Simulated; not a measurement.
As2Se3:
```cif
data_As8Se12
_chemical_formula_sum 'As8 Se12'
_space_group_name_H-M_alt 'P 1'
_space_group_IT_number 1
_cell_length_a 4.51480
_cell_length_b 10.99777
_cell_length_c 12.89932
_cell_angle_alpha 90.000
_cell_angle_beta 110.203
_cell_angle_gamma 90.000
loop_
_space_group_symop_operation_xyz
  'x, y, z'
loop_
_atom_site_label
_atom_site_type_symbol
_atom_site_fract_x
_atom_site_fract_y
_atom_site_fract_z
_atom_site_occupancy
As1 As 0.33277 0.19305 0.26350 1
As2 As 0.66723 0.80695 0.73650 1
As3 As 0.66723 0.69305 0.23650 1
As4 As 0.33277 0.30695 0.76350 1
As5 As 0.05683 0.31763 0.48229 1
As6 As 0.94317 0.68237 0.51771 1
As7 As 0.94317 0.81763 0.01771 1
As8 As 0.05683 0.18237 0.98229 1
Se1 Se 0.82747 0.12577 0.40390 1
Se2 Se 0.17253 0.87423 0.59610 1
Se3 Se 0.17253 0.62577 0.09610 1
Se4 Se 0.82747 0.37423 0.90390 1
Se5 Se 0.26515 0.38796 0.34002 1
Se6 Se 0.73485 0.61204 0.65998 1
Se7 Se 0.73485 0.88796 0.15998 1
Se8 Se 0.26515 0.11204 0.84002 1
Se9 Se 0.50690 0.28529 0.12036 1
Se10 Se 0.49310 0.71471 0.87964 1
Se11 Se 0.49310 0.78529 0.37964 1
Se12 Se 0.50690 0.21471 0.62036 1
```

Relaxed with PBE.

Q: Which orbitals make up the states near the band edges at the PBE level (PAW)?

A: Top 1 eV of the valence band: Se 4p 85 %, As 4p 10 %. Bottom 1 eV of the conduction band: As 4p 45 %, Se 4p 41 %, As 4s 5 %, outside the projected shells 5 %. Projections are on Löwdin-orthogonalised atomic valence shells; empty p or d shells of many metals are not among them.

Q: Tabulate the density of states.

A: States/eV per cell of 20 atoms, in 0.25 eV bins, energy from the valence-band maximum.

| E (eV) | total | Se 4p | As 4p | As 4s |
|---|---|---|---|---|
| -7.85 | 0.20 | 0.03 | 0.01 | 0.09 |
| -7.60 | 0.00 | 0.00 | 0.00 | 0.00 |
| -7.35 | 0.00 | 0.00 | 0.00 | 0.00 |
| -7.10 | 0.00 | 0.00 | 0.00 | 0.00 |
| -6.85 | 0.00 | 0.00 | 0.00 | 0.00 |
| -6.60 | 0.00 | 0.00 | 0.00 | 0.00 |
| -6.35 | 0.00 | 0.00 | 0.00 | 0.00 |
| -6.10 | 0.00 | 0.00 | 0.00 | 0.00 |
| -5.85 | 0.00 | 0.00 | 0.00 | 0.00 |
| -5.60 | 0.00 | 0.00 | 0.00 | 0.00 |
| -5.35 | 0.00 | 0.00 | 0.00 | 0.00 |
| -5.10 | 0.00 | 0.00 | 0.00 | 0.00 |
| -4.85 | 0.00 | 0.00 | 0.00 | 0.00 |
| -4.60 | 5.87 | 3.14 | 2.46 | 0.06 |
| -4.35 | 17.26 | 9.28 | 7.31 | 0.17 |
| -4.10 | 15.87 | 8.74 | 6.45 | 0.23 |
| -3.85 | 15.37 | 8.57 | 5.89 | 0.23 |
| -3.60 | 19.53 | 10.95 | 7.34 | 0.23 |
| -3.35 | 15.26 | 8.62 | 5.72 | 0.18 |
| -3.10 | 15.21 | 8.90 | 5.39 | 0.17 |
| -2.85 | 10.87 | 6.47 | 3.78 | 0.14 |
| -2.60 | 7.36 | 4.53 | 2.42 | 0.13 |
| -2.35 | 12.28 | 7.13 | 4.27 | 0.44 |
| -2.10 | 15.87 | 8.92 | 5.55 | 0.88 |
| -1.85 | 14.40 | 8.46 | 4.70 | 0.74 |
| -1.60 | 16.30 | 9.55 | 5.31 | 0.89 |
| -1.35 | 10.11 | 6.04 | 3.17 | 0.59 |
| -1.10 | 11.35 | 9.05 | 1.58 | 0.40 |
| -0.85 | 20.29 | 17.10 | 2.13 | 0.57 |
| -0.60 | 28.75 | 24.73 | 2.63 | 0.79 |
| -0.35 | 22.22 | 18.95 | 2.16 | 0.67 |
| -0.10 | 13.85 | 11.63 | 1.41 | 0.52 |
| 0.15 | 0.00 | 0.00 | 0.00 | 0.00 |
| 0.40 | 0.00 | 0.00 | 0.00 | 0.00 |
| 0.65 | 0.00 | 0.00 | 0.00 | 0.00 |
| 0.90 | 0.00 | 0.00 | 0.00 | 0.00 |
| 1.15 | 0.00 | 0.00 | 0.00 | 0.00 |
| 1.40 | 0.00 | 0.00 | 0.00 | 0.00 |
| 1.65 | 5.79 | 2.38 | 2.56 | 0.38 |
| 1.90 | 7.51 | 3.17 | 3.24 | 0.49 |
| 2.15 | 14.81 | 6.22 | 6.49 | 0.78 |
| 2.40 | 13.07 | 5.29 | 6.16 | 0.47 |
| 2.65 | 19.97 | 7.89 | 9.87 | 0.48 |
| 2.90 | 19.52 | 7.72 | 9.66 | 0.37 |
| 3.15 | 18.14 | 7.13 | 9.02 | 0.25 |
| 3.40 | 18.26 | 7.21 | 9.10 | 0.21 |
| 3.65 | 20.45 | 8.06 | 10.28 | 0.24 |
| 3.90 | 17.46 | 6.87 | 8.59 | 0.21 |
| 4.15 | 17.60 | 7.14 | 8.37 | 0.21 |
| 4.40 | 13.28 | 5.47 | 6.25 | 0.20 |
| 4.65 | 5.76 | 2.37 | 2.79 | 0.08 |
| 4.90 | 0.38 | 0.16 | 0.19 | 0.00 |
| 5.15 | 0.00 | 0.00 | 0.00 | 0.00 |
| 5.40 | 0.00 | 0.00 | 0.00 | 0.00 |
| 5.65 | 0.00 | 0.00 | 0.00 | 0.00 |
| 5.90 | 0.00 | 0.00 | 0.00 | 0.00 |
| 6.15 | 0.19 | 0.01 | 0.00 | 0.00 |
| 6.40 | 5.91 | 0.15 | 0.15 | 0.01 |

Space group P2_1/c. The workflow started from a Materials Project entry (that database holds measured and hypothetical structures alike); the Crystallography Open Database files this formula in space group No. 14, but the cells were not matched. Its standing as an ambient phase is unchecked. The PBE relaxation kept the symmetry of its start; its stability against distortions is not shown here. The volume lies over 15 % above that of the usual cell of this phase: another minimum, or an error of the functional. A crystal of weakly bound layers computed without a dispersion correction: the cell and the soft elastic constants depend strongly on that. Spin–orbit coupling is left out wherever it is not named.

Potentials: the later of the program's two PAW sets.
